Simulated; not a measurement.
SiO₂ in space group P3_221 (No. 154; Si on 3a, O on 6c) at seven volumes, DFT-r²SCAN with PAW potentials, shape and atoms relaxed at each. One row is withheld.

```csv
V (Å³/atom),P (GPa),gap on the k-mesh (eV)
11.483,4.68,6.96
11.862,2.80,6.83
12.240,1.27,6.72
12.619,0.00,6.61
12.997,-1.04,6.50
13.376,-1.92,6.40
13.755,?,?
```

Task: Fit the shown pressures and predict the withheld one.

Result: P = (3/2)B₀(x^(7/2) − x^(5/2))[1 + (3/4)(B′ − 4)(x − 1)] with x = (V₀/V)^(2/3). Least squares on the six rows gives V₀ = 12.618 Å³/atom, B₀ = 38.4 GPa, B′ = 5.41. At V = 13.755, x = 0.9441 and P = -2.62 GPa. The run itself gave -2.70 GPa.

Task: Do the same for the gap.

Result: A parabola in y = ln(V/V₀) gives E_g = 6.61 + (-3.6)y + (1)y² eV; at y = 0.0863 that is 6.30 eV. The run gave 6.27 eV.

Symmetry was held in the r²SCAN relaxation.

Potentials: the later of the program's two PAW sets.
